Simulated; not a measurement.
# GeMo3: reading a single point

```
Ge Mo
1.0
     5.01208    0.00000    0.00000
     0.00000    5.01208    0.00000
     0.00000    0.00000    5.01208
Ge Mo
2 6
Direct
  0.00000 0.00000 0.00000
  0.50000 0.50000 0.50000
  0.25000 0.00000 0.50000
  0.50000 0.75000 0.00000
  0.75000 0.00000 0.50000
  0.50000 0.25000 0.00000
  0.00000 0.50000 0.75000
  0.00000 0.50000 0.25000
```

Method: PBE, no spin polarisation; PAW, plane waves to 420 eV, 7×7×7 Γ-centred mesh, fermi-dirac occupations (width 0.0422 eV), atoms fixed.

(1) What do density and ELF say about some of the short contacts?

(2) Is it stable against the elements?

(3) What happens at the Fermi level?

(4) How is the charge shared?

Origin: a known structure type with other elements, at an estimated volume, so it need not be a known compound.

## Answers

(1) Mo–Mo at 2.51 Å: least valence density 0.57 e/Å³ and ELF 0.32 there. Ge–Mo at 2.80 Å: least valence density 0.28 e/Å³ and ELF 0.28 there. These are pseudo-fields; inside the PAW spheres they differ from the all-electron ones.

(2) -0.14 eV an atom against the elements' usual phases (free molecules for gases, crystals otherwise, with no correction for O₂ or N₂), so it is bound against them; other compounds may still compete. Relaxing would lower it.

(3) It is a metal, with about 4.1 states/eV a cell as the mean within 0.25 eV of the Fermi level, mostly Mo d (89 %).

(4) Bader charges in e: Ge -0.52, Mo +0.17. In the mean Mo gives up most and Ge takes most, against the order of Pauling's electronegativities.

Timing: the run behind this (8 atoms in its input) took 65 s of wall time on one thread (processor not recorded). The program was a development build.
